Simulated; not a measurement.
ScN₄Si₂:
```xyz
7
Lattice="2.9868 0.0000 0.0000 -1.4934 2.5867 0.0000 0.0000 0.0000 40.0000" Properties=species:S:1:pos:R:3 pbc="T T F"
N      0.0000     1.7245    16.4684
Si     1.4934     0.8622    16.9637
N      1.4934     0.8622    18.7206
Sc     0.0000     0.0000    20.0000
N      0.0000     1.7245    21.2794
Si     0.0000     1.7245    23.0363
N      1.4934     0.8622    23.5316
```
The layer is periodic in x and y and isolated along z.

Relaxed with PBE.

All from the unnamed program at the PBE level (PAW), unless another level is named. Give the electronic character.

metallic.

Give the work function.

6.95 eV.

Space group P-3m1 (MA2Z4 (octahedral core, outer Z over the far inner Z)-type). The layer was typed in or built on a layer type; whether it exists free-standing was not checked. Symmetry was held in the PBE relaxation; its stability against distortions is not shown here. The workflow began spin-polarised and lost its moments. The cell computed holds one formula unit, so no antiferromagnetic order between neighbouring cells was within reach.

Potentials: the later of the program's two PAW sets.
